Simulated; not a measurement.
Given:

ZrO2:
```cif
data_O4Zr2
_chemical_formula_sum 'Zr2 O4'
_space_group_name_H-M_alt 'P42/nmc :1'
_space_group_IT_number 137
_space_group_name_Hall 'P 4n 2n -1n'
_cell_length_a 3.60134
_cell_length_b 3.60134
_cell_length_c 5.22807
_cell_angle_alpha 90.000
_cell_angle_beta 90.000
_cell_angle_gamma 90.000
loop_
_space_group_symop_operation_xyz
  'x, y, z'
  '-y+1/2, x+1/2, z+1/2'
  '-x, -y, z'
  'y+1/2, -x+1/2, z+1/2'
  'x+1/2, -y+1/2, -z+1/2'
  '-y, -x, -z'
  '-x+1/2, y+1/2, -z+1/2'
  'y, x, -z'
  '-x+1/2, -y+1/2, -z+1/2'
  'y, -x, -z'
  'x+1/2, y+1/2, -z+1/2'
  '-y, x, -z'
  '-x, y, z'
  'y+1/2, x+1/2, z+1/2'
  'x, -y, z'
  '-y+1/2, -x+1/2, z+1/2'
loop_
_atom_site_label
_atom_site_type_symbol
_atom_site_symmetry_multiplicity
_atom_site_Wyckoff_symbol
_atom_site_fract_x
_atom_site_fract_y
_atom_site_fract_z
_atom_site_occupancy
Zr1 Zr 2 a 0.00000 0.00000 0.00000 1
O1 O 4 d 0.00000 0.50000 0.19679 1
```

This is the r²SCAN-relaxed structure.

Question: All from r²SCAN in a plane-wave PAW code, unless another level is named. Give the Bader charges.

Answer: Zr +2.70, O -1.35 e.

Space group P4_2/nmc. This is a known high-temperature phase of the composition, computed here at zero pressure and temperature. The cell was relaxed with r²SCAN under the symmetry of its start; whether a distortion lowers the energy is not shown. No spin polarisation was allowed.

Potentials: the later of the program's two PAW sets.
